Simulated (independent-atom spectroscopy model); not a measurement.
Simulated survey. Each area is atoms × Dirac-Hartree-Slater cross section × dipole angular factor (unpolarised light) × TPP-2M mean free path, with flat transmission and tabulated elemental binding energies, so there are no chemical shifts. The TPP-2M gap parameter is set to 0, which shortens the paths if the solid is an insulator. Listed are full shells bound by more than 14 eV, with kinetic energy above 150 eV and area above 1 % of the strongest (a doublet is listed only if both partners pass the cuts on binding and kinetic energy, and then whole if its stronger partner passes 1 %); Auger lines and the 2s levels of N, O and F are left out, and shallow levels are bands in real solids. Conditions: photon energy 1486.7 eV, 90° between source and analyser; density 5.04 g/cm³.

Problem. Every element of the compound shows at least one peak. Which elements are present, and in what ratio?

```
binding energy (eV)  relative intensity
               20.1                 9.8
               21.6                 5.1
               32.6                 9.8
               38.9                 5.9
               58.7                 6.3
              134.2                48.8
              136.0                33.7
              270.0                72.8
              280.3                37.1
              358.7                31.6
              453.8                47.8
              460.2                24.5
              532.0               100.0
              560.9                31.4
```

In this model the signal per atom, relative to the largest, is 1.00 for the peak at 270.0, 0.985 for the peak at 453.8, 0.589 for the peak at 532.0.

Solution. Sr₃Ti₂O₇. Assignments: 20.1 Sr 4p3/2, 21.6 Sr 4p1/2, 32.6 Ti 3p, 38.9 Sr 4s, 58.7 Ti 3s, 134.2 Sr 3d5/2, 136.0 Sr 3d3/2, 270.0 Sr 3p3/2, 280.3 Sr 3p1/2, 358.7 Sr 3s, 453.8 Ti 2p3/2, 460.2 Ti 2p1/2, 532.0 O 1s, 560.9 Ti 2s. Intensity over signal per atom gives Sr 72.8/1.00 ≈ 73, Ti 47.8/0.985 ≈ 49, O 100.0/0.589 ≈ 170, in the ratio 3 : 2 : 7.
